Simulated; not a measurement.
Start of a relaxation of Be2Ru:

```cif
data_structure
_symmetry_space_group_name_H-M 'P-3m1'
_symmetry_Int_Tables_number 164
_cell_length_a 2.4746
_cell_length_b 2.4746
_cell_length_c 5.6643
_cell_angle_alpha 90.000
_cell_angle_beta 90.000
_cell_angle_gamma 120.000
_cell_volume 30.04
loop_
_atom_site_label
_atom_site_type_symbol
_atom_site_symmetry_multiplicity
_atom_site_Wyckoff_symbol
_atom_site_fract_x
_atom_site_fract_y
_atom_site_fract_z
_atom_site_occupancy
Be1 Be 2 d 0.33333 0.66667 0.85243 1
Ru1 Ru 1 b 0.00000 0.00000 0.50000 1
```

The calculation used DFT PBE, scalar-relativistic, plane waves, PAW. Cutoff 420 eV, Gaussian smearing, Γ-centred meshes. Cell and atoms relax first on a coarse mesh and then on a finer one. In between, the cell is made exact in the group found at 0.06 Å. In metals the finer mesh still leaves noise of several meV/atom or more. The steps can't lower the symmetry of their start. No spin polarisation in the relaxation; trial moments died out in a coarse test.

A guess keeps its type if space group and coordination stay and the shape of the cell changes little (axis ratios within about 15 %, angles within 6°); the volume may change.

Question: Does this structure survive the relaxation?

Answer: It keeps its type. The symmetry stays P-3m1 (No. 164). The volume per atom grows by 11.0 %, from 10.0 to 11.1 Å³. The shortest distance goes from 2.20 Å (Be–Be) to 2.39 Å (Be–Ru). The ratio c/a of the conventional cell changes by a factor of 0.93. Counting neighbours within 15 % of an atom's shortest distance, the start has Be 12, Ru 12 and the end Be 12, Ru 12.

Energies over the elements count from the elements' standard structures at the same level, with no fitted energy shifts.

Question: At what energy does it end?

Answer: +0.18 eV/atom. A positive value: parting into the elements would lower its energy.

The last run used a 24×24×8 mesh (in the run's order of axes) for its 3-atom cell and Gaussian smearing of 0.10 eV. A structure relaxed within its symmetry needn't be a true minimum.

Wall times with 3 atoms in the input, where recorded: PBE single point (2 runs), 1.9 to 7.4 s each; PBE cell relaxation (2 runs), 12 s to 2 min each. They ran on one thread of Intel Xeon at 2.5 GHz (Skylake/Cascade Lake). Launch command: `dft run input.yaml --threads 1 --pin off --max-ram 2560MiB --backend cpu --events-out ev --progress --plain --runs-dir out`. Each time covers all that its run computed. The hosts were shared, and the program was a development build.
